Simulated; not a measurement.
Structures of HgGe: which is lowest?

Plane-wave DFT with scalar-relativistic PAW potentials, cutoff 420 eV, Γ-centred meshes chosen by cell and gap, Gaussian smearing with energies taken to zero width. Every cell was relaxed (cell and atoms) in a run of its own, within the symmetry of its start. Functional: PBE.

Relaxed structures (starts from databases or built by putting these elements on another compound's sites):
A. Pm-3m, 2 atoms in the computed cell, a = 3.543 Å; sites (symmetry × multiplicity) Ge m-3m × 1, Hg m-3m × 1; start: built
B. P4/mmm, 2 atoms in the computed cell, a = 2.984 Å, c = 4.971 Å; sites (symmetry × multiplicity) Ge 4/mmm × 1, Hg 4/mmm × 1; start: built
C. Pmmm, 4 atoms in the computed cell, a = 2.934 Å, b = 3.424 Å, c = 4.636 Å; sites (symmetry × multiplicity) Ge mmm × 1, Hg mmm × 1; start: built
D. P6_3/mmc, 4 atoms in the computed cell, a = 4.144 Å, c = 6.497 Å; sites (symmetry × multiplicity) Ge -6m2 × 2, Hg -3m. × 2; start: built

Problem. Rank them by energy. Could pressure change the order?

Solution.
| structure | group | E − E(lowest) (meV/atom) | V (Å³/atom) | gap on mesh (eV) |
| --- | --- | --- | --- | --- |
| C | Pmmm | 0.0 | 23.29 | 0.00 |
| B | P4/mmm | 42 | 22.14 | 0.00 |
| A | Pm-3m | 80 | 22.23 | 0.00 |
| D | P6_3/mmc | 116 | 24.16 | 0.00 |

C is lowest, 42 meV/atom under B. B is denser by 1.15 Å³/atom, so pressure favours it: ΔE/ΔV, with ΔE in eV and 1 eV/Å³ = 160.2 GPa, gives about 6 GPa for equal enthalpy if both cells were rigid, a rough figure since the two compress differently. Other structures may lie lower than all of these, and vibrations aren't counted.

Spin-orbit coupling is left out, which matters for the bands of heavy elements.

Run times: 4 timed runs behind this (PBE cell relaxation; inputs of 2 to 4 atoms) took 7.5 s to 2.1 min of wall time each, on one thread of Intel Xeon Platinum 8488C (Sapphire Rapids), where recorded. Launch command of the longest: `dft run input.yaml --threads 1 --pin off --max-ram 2560MiB --backend cpu --events-out ev --progress --plain --runs-dir out`. Some hosts were shared with other jobs. The program was a development build.
